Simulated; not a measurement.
# Relaxation: CmIr2

Run with:

```bash
dft run input.yaml --threads 2 --pin off --max-ram 4096MiB --backend cpu --events-out ev --progress --plain --runs-dir out
```

The input file (plane waves):

```yaml
crystal:
  lattice:
    - [-0.033385, 3.786604, 3.835593]
    - [3.800633, 7.9e-05, 3.80213]
    - [3.798442, 3.750949, 0.00227]
  atoms:
    - { symbol: Ir, position: [0.619053, 0.619017, 0.633077], spin: 1.0 }
    - { symbol: Ir, position: [0.104509, 0.628074, 0.636819], spin: -1.0 }
    - { symbol: Ir, position: [0.630941, 0.614813, 0.130307], spin: 1.0 }
    - { symbol: Ir, position: [0.627698, 0.110049, 0.628605], spin: -1.0 }
    - { symbol: Cm, position: [0.027675, 0.018625, 0.972867], spin: 7.0 }
    - { symbol: Cm, position: [0.237364, 0.267884, 0.235264], spin: -7.0 }
kpoints:
  mp_grid: { grid: [4, 4, 4], shift: [0.0, 0.0, 0.0] }
magnetization:
  spin_polarized: true
scf:
  occupations: { method: cold, width: 0.0117 }
  lower_state_search: "off"
hamiltonian:
  pseudopotentials: { kind: paw }
  xc: pbe
basis:
  ecutwfc: 420
  fft_grid_basis: typed
relax:
  max_steps: 40
  cell: { p_target: 0.0 }
  f_tol: 0.03
output:
  forces: true
  stress: true
  eigenvalues: true
  bader: false
  populations: true
  elf: true
  write_potential: true
  volumetric_format: npy
  dos:
    e_range: [-12, 8]
    de: 0.05
    projected: { site_lists: { Cm: [Cm], Ir: [Ir] } }
checkpoint:
  read: saved_state
```

Origin of the cell: a strained cell with displaced atoms, so it need not be a known compound.

The saved state is a converged single point of the same cell, with its larger moments on Cm5 up, Cm6 down.

Steps («new basis» is an SCF on plane waves selected anew at the same cell):

```tsv
step	ΔF (meV/atom)	max force component (eV/Å)	P (GPa)	volume (Å³)	SCF iterations	step was
1	0.0	1.251	3.07	109.81	10	accepted
2	-36.6	0.425	-1.75	111.88	10	accepted
3	-43.8	0.105	-0.22	110.89	9	accepted
4	-44.4	0.047	0.15	110.65	9	accepted
5	-44.6	0.028	0.06	110.67	7	accepted
6	-44.6	0.009	-0.07	110.75	9	accepted
7	-44.6	0.013	0.01	110.71	8	accepted
8	-44.6	0.006	0.05	110.68	13	accepted
9	-44.6	0.002	0.00	110.71	7	accepted
10	-44.7	0.002	0.00	110.71	9	new basis
```

The starting structure.

Space group P1 (No. 1); the run's cell has a = 5.390 Å, b = 5.376 Å, c = 5.338 Å, α = 59.78°, β = 60.69°, γ = 60.07°. Shortest distances: Ir–Ir 2.58 Å, Cm–Ir 2.97 Å, Cm–Cm 3.16 Å.

After:

Space group R32 (No. 155); the run's cell has a = 5.391 Å, b = 5.389 Å, c = 5.391 Å, α = 59.99°, β = 60.00°, γ = 59.99°. Shortest distances: Ir–Ir 2.69 Å, Cm–Ir 3.14 Å, Cm–Cm 3.30 Å.

```
CELL_PARAMETERS angstrom
0.00012 3.81177 3.81173
3.81032 0.00151 3.81035
3.81186 3.81195 -0.00005
ATOMIC_POSITIONS crystal
Ir 0.61958 0.62620 0.62799
Ir 0.12459 0.62647 0.61770
Ir 0.62965 0.62648 0.12284
Ir 0.62453 0.12605 0.62289
Cm 0.99943 0.00164 0.99776
Cm 0.24945 0.25162 0.24775
```

```
Free energy lowered by                                  : 44.7 meV/atom
Volume change                                           : 0.82 %
Final pressure                                          : 0.00 GPa
Relaxation steps listed                                 : 10
Gap on the mesh                                         : none (metal)
Site moments at the end (small spheres, which read low) : Cm5 +6.6, Cm6 -6.6 μB
Total moment                                            : 0.07 μB
```

Caveats: f shells without a U or exact exchange are poorly placed; no spin-orbit coupling, though heavy elements are present; the k mesh is coarse if the cell is a metal; the program can leave such a cell on a higher state.

It ran for 5.3 min on 2 threads of Arm Neoverse V2, on a shared host, peak memory 0.73 GiB, from a saved density.
